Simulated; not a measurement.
Unnamed-code input:

Unnamed-code input:
```yaml
crystal:
  lattice:
    - [1.5925531761, 0.9194610049, 6.4978677446]
    - [-1.5925531761, 0.9194610049, 6.4978677446]
    - [0.0, -1.8389220098, 6.4978677446]
  atoms:
    - { symbol: Mo, position: [0.9997791889, 0.9997791889, 0.9997791889] }
    - { symbol: S, position: [0.412750412, 0.412750412, 0.412750412] }
    - { symbol: S, position: [0.2534903992, 0.2534903992, 0.2534903992] }
kpoints:
  mp_grid: { grid: [10, 10, 10] }
  band_path:
    path:
      - [[0.0, 0.0, 0.0], [0.5, 0.5, 0.5], [0.8199847974, 0.1800152026, 0.5]]  # Γ-T-H_2
      - [[0.5, -0.1800152026, 0.1800152026], [0.5, 0.0, 0.0], [0.0, 0.0, 0.0], [0.3400076013, -0.3400076013, 0.0]]  # H_0-L-Γ-S_0
      - [[0.6599923987, 0.0, 0.3400076013], [0.5, 0.0, 0.5], [0.0, 0.0, 0.0]]  # S_2-F-Γ
      - [VBM, CBM]
    npoints: 16
hamiltonian:
  xc: r2scan
  pseudopotentials: { kind: paw }
scf:
  n_extra_bands: 8
  convergence: { dr2_threshold: 0.0000000001 }
  occupations: { method: fixed }
checkpoint: { write: static.run }
output:
  forces: true
  stress: true
  eigenvalues: true
  cutoff_correction: 700 eV
  dos:
    e_range: [-15.0, 12.0]
    de: 0.05
    nscf_kmesh: { grid: [15, 15, 15] }
    projected: { site_lists: { cell: [Mo, S] } }
```

Output (shortened):

```
basis.fft_grid_basis auto: the FFT boxes are laid along the combinations [[1, 0, -1], [0, 1, -1], [0, 0, 1]] of the cell's own vectors, 3.185, 3.185 and 6.753 …
Pseudopotentials: kind: paw
Pseudopotential: Mo, paw, valence charge 14
Pseudopotential: S, paw, valence charge 6
Functional definition: r2SCAN
Crystal: 3 atoms, lattice volume = 57.089 Å³
Basis set: ecut = 500 eV, 1427 PW (Γ), FFT grids on a1−a3, a2−a3, a3, exchange–correlation on 96×96×200 points (64 copies of the dense FFT grid, shifted against one another)
Bands: 21, of which v1, the nominal top of the filled ones, is band 13 counted from 1 (12 counted from 0)
Symmetry: 6 space group operations
Space group: R3m (ITA 160), of the structure as read, at distance tolerance 3.9e-5 Å
k-points: 116 of 1000 (time reversal used)
PAW frozen core: Mo, regenerated for the run's functional
PAW frozen core: S, regenerated for the run's functional
Initial wavefunctions: pseudopotential atomic-orbital guess
Eigensolver: davidson
Functional: x = r2scan, c = r2scan; τ floored in thin density (d = 2e-4 eV/Å³)
SCF iter   1: F=—  HF=-6782.114636 eV  |F-HF|=—  |Δ(HF+E_count)|=         —  Δρ=9.56e-3  dr2=5.84e-2  dr2_τ=5.03e-2  ethr=1.77e-3  ⟨swp⟩=5.0  Hψ=10594  notcnv=0  defer=650
all-band conjugate gradients solve this SCF's bands
preconditioner: auto → none
SCF iter   2: F=—  HF=-6782.186579 eV  |F-HF|=—  |Δ(HF+E_count)|=   7.19e-2  Δρ=1.13e-2  dr2=2.07e-1  dr2_τ=1.34e-2  ethr=2.25e-4  ⟨swp⟩=2.6  Hψ=4884  notcnv=0  defer=685  recentre
SCF iter   3: F=—  HF=-6782.156907 eV  |F-HF|=—  |Δ(HF+E_count)|=   2.97e-2  Δρ=5.72e-3  dr2=1.19e-2  dr2_τ=4.62e-4  ethr=2.25e-4  ⟨swp⟩=2.1  Hψ=3046  notcnv=0  defer=688
SCF iter   4: F=—  HF=-6782.160056 eV  |F-HF|=—  |Δ(HF+E_count)|=   3.15e-3  Δρ=1.18e-3  dr2=3.38e-4  dr2_τ=5.61e-5  ethr=4.59e-5  ⟨swp⟩=2.4  Hψ=3672  notcnv=0  defer=695
SCF iter   5: F=—  HF=-6782.160378 eV  |F-HF|=—  |Δ(HF+E_count)|=   3.22e-4  Δρ=3.32e-4  dr2=1.12e-4  dr2_τ=7.71e-6  ethr=1.30e-6  ⟨swp⟩=2.2  Hψ=3401  notcnv=0  defer=696
SCF iter   6: F=—  HF=-6782.160376 eV  |F-HF|=—  |Δ(HF+E_count)|=   2.00e-6  Δρ=1.74e-4  dr2=1.60e-5  dr2_τ=1.32e-6  ethr=4.30e-7  ⟨swp⟩=2.1  Hψ=2695  notcnv=0  defer=544
SCF iter   7: F=—  HF=-6782.160381 eV  |F-HF|=—  |Δ(HF+E_count)|=   4.98e-6  Δρ=8.60e-5  dr2=1.57e-6  dr2_τ=1.40e-7  ethr=6.14e-8  ⟨swp⟩=2.5  Hψ=2870  notcnv=0  defer=467
SCF iter   8: F=—  HF=-6782.160384 eV  |F-HF|=—  |Δ(HF+E_count)|=   3.00e-6  Δρ=1.45e-5  dr2=4.85e-8  dr2_τ=6.27e-9  ethr=6.06e-9  ⟨swp⟩=2.1  Hψ=3671  notcnv=0  defer=454
SCF iter  12: F=-6782.160385 eV  HF=-6782.160385 eV  |F-HF|=2.55e-11  |Δ(HF+E_count)|=  4.37e-11  Δρ=2.37e-7  dr2=5.00e-11  dr2_τ=1.05e-12  ethr=1.00e-12  ⟨swp⟩=10.2  Hψ=14881  notcnv=0
SCF 1 converged in 12 iterations: F = -6782.160385 eV  dr2 = 5.00e-11
NSCF: frozen V_eff on 32 k-points
NSCF: frozen V_eff on 32 k-points
NSCF: frozen V_eff on 32 k-points
NSCF: frozen V_eff on 12 k-points
NSCF: frozen V_eff on 17 k-points
NSCF: frozen V_eff on 10 k-points
NSCF: frozen V_eff on 10 k-points
NSCF: frozen V_eff on 10 k-points
NSCF: frozen V_eff on 7 k-points
NSCF: frozen V_eff on 8 k-points
NSCF: frozen V_eff on 6 k-points
NSCF: frozen V_eff on 7 k-points
NSCF: frozen V_eff on 10 k-points
NSCF: frozen V_eff on 10 k-points
NSCF: frozen V_eff on 7 k-points
NSCF: frozen V_eff on 7 k-points
NSCF: frozen V_eff on 6 k-points
NSCF: frozen V_eff on 7 k-points
NSCF: frozen V_eff on 11 k-points
NSCF: frozen V_eff on 10 k-points
NSCF: frozen V_eff on 7 k-points
NSCF: frozen V_eff on 7 k-points
NSCF: frozen V_eff on 7 k-points
NSCF: frozen V_eff on 7 k-points
NSCF: frozen V_eff on 10 k-points
NSCF: frozen V_eff on 10 k-points
NSCF: frozen V_eff on 7 k-points
NSCF: frozen V_eff on 7 k-points
NSCF: frozen V_eff on 7 k-points
NSCF: frozen V_eff on 7 k-points
NSCF: frozen V_eff on 11 k-points
NSCF: frozen V_eff on 3 k-points
NSCF: frozen V_eff on 132 k-points
NSCF: frozen V_eff on 344 k-points
SCF converged after 12 iterations
Free energy (F): -6782.160385 eV
Harris-Foulkes:  -6782.160385 eV  (|F-HF|=2.55e-11)
Internal energy: -6782.160385 eV  (E = F + TS)
E sigma→0 (E₀):  -6782.160385 eV
Estimated correction to a cutoff of 700 eV: -0.003904 eV
Fermi energy:    9.663763 eV
--- Per-component energies (eV) ---
  E_band       = -201.457725
  E_kinetic    = 654.187977
  E_local      = -2214.096633  (includes V_loc(G=0)·N_el)
  E_nonlocal   = 198.408380
  E_hartree    = 867.036209
  E_xc         = -362.385171
  E_vxc        = -445.705471  (∫ρ·V_xc dr)
  E_paw        = -4435.804076  (= ΣΔE_a)
  E_vpaw       = -154.106964  (= ΣTr[D̂ρ^β])
  E_aug_tail   = 0.000009  (compensation charges beyond the density's cutoff)
  E_vtau       = 25.782873  (kinetic-family band-sum trace: ∫τ·v_τ [+ j·A + Jᵃ·Aᵃ] dr)
  E_ewald      = -1489.066342
  E_core_change = -0.440737  (= ΣΔE_core)
  E_smearing   =  0.000000  (= −TS)
  E_closure    = 0.000000  (closes the sum)
  Σ components = -6782.160385   (vs F -6782.160385, Δ=0.00e0)
  [band-id]    e_kinetic+e_local+e_nonlocal+2·e_hartree+e_vxc+e_vpaw+e_augmentation_tail+e_vtau = -201.457410   (vs E_band -201.457725, Δ=3.15e-4)
--- Forces (eV/Å), atoms counted from 1 ---
  atom   1  Mo     0.00000000     0.00000000     0.00003012
  atom   2  S      0.00000000     0.00000000    -0.00060826
  atom   3  S      0.00000000     0.00000000     0.00057863
  max |Σ_I F_I| component: 4.87e-7 eV/Å
--- Stress (GPa, compression-positive) ---
        0.003577       0.000000       0.000000
        0.000000       0.003577       0.000000
        0.000000       0.000000       0.000246
  P = ⅓ Tr σ = 0.0025 GPa (0.025 kbar)
  The stress holds the Pulay correction. Without it, at fixed plane waves, as pw.x and ABINIT print it: P = -0.0337 GPa
  The stress includes an estimate of the error left by incomplete SCF convergence (largest component -0.0002 GPa).
--- Band table (eV; the first three rows and the last of 116) ---
  k-point 0: bands = ["-53.7461", "-27.1412", "-26.9336", "-26.9336", "-5.7708", "-4.1881", "2.8948", "6.2781", "6.2781", "7.4201", "7.4201", "8.1184", "8.7629", "11.9966", "11.9966", "12.3142", "12.3142", "15.7355", "17.9486", "18.6746", "20.4170"]
  k-point 1: bands = ["-53.7422", "-27.1334", "-26.9723", "-26.9424", "-5.6165", "-4.1356", "3.0724", "5.9576", "6.4366", "6.8205", "7.1836", "8.3757", "8.7725", "11.8613", "11.9170", "12.1456", "12.2570", "16.4126", "18.1073", "19.2743", "20.1873"]
  k-point 2: bands = ["-53.7320", "-27.1130", "-27.0726", "-26.9652", "-5.1884", "-3.9905", "3.4831", "5.2939", "5.9266", "6.6692", "6.8642", "8.2252", "8.5513", "11.2675", "11.7997", "12.1783", "12.7821", "17.4051", "18.7470", "19.1976", "19.6869"]
  k-point 115: bands = ["-53.7461", "-27.1413", "-26.9336", "-26.9336", "-5.6407", "-4.4123", "3.5513", "6.2709", "6.2709", "6.4925", "7.4340", "7.4340", "9.6638", "12.0438", "12.0438", "12.2474", "12.2474", "15.8628", "18.8026", "19.2400", "20.2958"]
  band table: 21 of 21 bands, residual norms ≤ 1.0e-3 eV
```

Cost: roughly 90 core-seconds on shared cores.

Symmetry was held in the r²SCAN relaxation. The run is not spin-polarised. A crystal of weakly bound layers computed without a dispersion correction: the cell and the soft elastic constants depend strongly on that. Scalar-relativistic: spin–orbit coupling is off unless named, which matters more the heavier the elements.

Potentials: the later of the program's two PAW sets.

The unnamed code is a plane-wave DFT program.
